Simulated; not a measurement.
Before relaxation, (100) slab as cut from the bulk (HfZn, Pm-3m (No. 221), (1 0 0) face):

```yaml
crystal:
  lattice:
    - [3.25624, 0.00000, 0.00000]
    - [0.00000, 3.25624, 0.00000]
    - [0.00000, 0.00000, 28.02496]
  atoms:
    - { symbol: Hf, position: [0.50000, 0.50000, 0.26762] }
    - { symbol: Zn, position: [0.00000, 0.00000, 0.32571] }
    - { symbol: Hf, position: [0.50000, 0.50000, 0.38381] }
    - { symbol: Zn, position: [0.00000, 0.00000, 0.44190] }
    - { symbol: Hf, position: [0.50000, 0.50000, 0.50000] }
    - { symbol: Zn, position: [0.00000, 0.00000, 0.55810] }
    - { symbol: Hf, position: [0.50000, 0.50000, 0.61619] }
    - { symbol: Zn, position: [0.00000, 0.00000, 0.67429] }
    - { symbol: Hf, position: [0.50000, 0.50000, 0.73238] }
```

Theory: DFT PBEsol, scalar-relativistic, plane waves, PAW. Plane waves to 420 eV, a k mesh through Γ of 11×11×1 on the computed 9-atom cell and Gaussian smearing (0.10 eV); no spin polarisation. The cell repeats along c with a dipole correction in the vacuum.

All atoms are free. The cell is fixed. Force threshold 0.02 eV/Å.

| step | E − E_final (eV) | largest force (eV/Å) |
| --- | --- | --- |
| 1 | 0.020 | 0.281 |
| 2 | 0.001 | 0.065 |
| 3 | 0.000 | 0.021 |
| 4 | 0.000 | 0.002 |

Problem. What is the final structure?

Solution.
```xyz
9
Lattice="3.2562 0.0000 0.0000 0.0000 3.2562 0.0000 0.0000 0.0000 28.0250" Properties=species:S:1:pos:R:3 pbc="T T T"
Hf    1.6281    1.6281    7.5382
Zn    0.0000    0.0000    9.0907
Hf    1.6281    1.6281   10.7565
Zn    0.0000    0.0000   12.3766
Hf    1.6281    1.6281   14.0125
Zn    0.0000    0.0000   15.6484
Hf    1.6281    1.6281   17.2684
Zn    0.0000    0.0000   18.9342
Hf    1.6281    1.6281   20.4867
```

Spin–orbit coupling is left out, which can shift energies with elements as heavy as these.

Wall times: PBEsol cell relaxation (2 atoms), 9.2 s on 2 threads of Arm Neoverse V2; PBEsol relaxation (9 atoms), 5.3 min on one thread (processor not recorded). Launch command of the longer: `dft run input.yaml --threads 1 --pin off --max-ram 3072MiB --backend cpu --events-out ev --progress --plain --runs-dir out`. Each time covers all that its run computed. Some hosts were shared, and the program was a development build.
